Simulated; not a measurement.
TiPbO$_{3}$ (tetragonal-perovskite type, space group P4mm)

```xyz
5
Lattice="3.8426 0.0000 0.0000 0.0000 3.8426 0.0000 0.0000 0.0000 4.4859" Properties=species:S:1:pos:R:3 pbc="T T T"
Ti     1.9213     1.9213     2.1310
Pb     0.0000     0.0000     0.1057
O      1.9213     1.9213     3.8721
O      1.9213     0.0000     1.6692
O      0.0000     1.9213     1.6692
```

The slice is a (010) plane (indices of the conventional cell) through the point (0.000, 0.000, 0.024) (fractional), spanned by u = [100] and v = [001] in vectors of this cell: u (3.84 Å) and v (4.49 Å, at 90° to u). It covers one period; positions are fractions (u, v).

Calculation: r2SCAN (plane waves to 500 eV, PAW, scalar-relativistic). k mesh 9×9×8. Inside the PAW spheres the values are not all-electron values, and peaks at nuclei hang on which shells count as valence. Spin-orbit coupling is left out, though Pb is heavy. The PAW data are the program's earlier set. TiPbO3 is run without spin polarisation. TiPbO3 was relaxed with its symmetry unable to fall.

Problem. Around which element is the density of the lowest conduction band (whole band as if filled, smooth part) largest on this plane?

Solution. O. Mean over a disc round each atom, of radius 0.45 times the shortest bond: O 0.031, Pb 0.003 e/Å³.

Problem. Predict the map of the density of the lowest conduction band (whole band as if filled, smooth part) on the slice.

Solution. 
```tsv
v \ u	0.00	0.10	0.19	0.29	0.38	0.48	0.57	0.67	0.76	0.86	0.95
0.88	0.001	0.001	0.006	0.008	0.005	0.004	0.004	0.007	0.008	0.003	0.001
0.75	0.010	0.010	0.008	0.006	0.003	0.002	0.003	0.004	0.007	0.009	0.010
0.62	0.005	0.005	0.004	0.003	0.001	0.001	0.001	0.002	0.003	0.004	0.005
0.50	0.001	0.001	0.001	0.001	0.003	0.002	0.003	0.002	0.001	0.001	0.001
0.38	0.003	0.003	0.004	0.016	0.062	0.018	0.054	0.037	0.007	0.003	0.003
0.25	0.009	0.009	0.010	0.018	0.037	0.023	0.035	0.027	0.013	0.009	0.009
0.12	0.001	0.001	0.007	0.009	0.006	0.003	0.004	0.007	0.009	0.003	0.001
0.00	0.000	0.004	0.001	0.007	0.005	0.004	0.004	0.007	0.005	0.001	0.003
```

Values: density of the lowest conduction band (whole band as if filled, smooth part) in e/Å³.
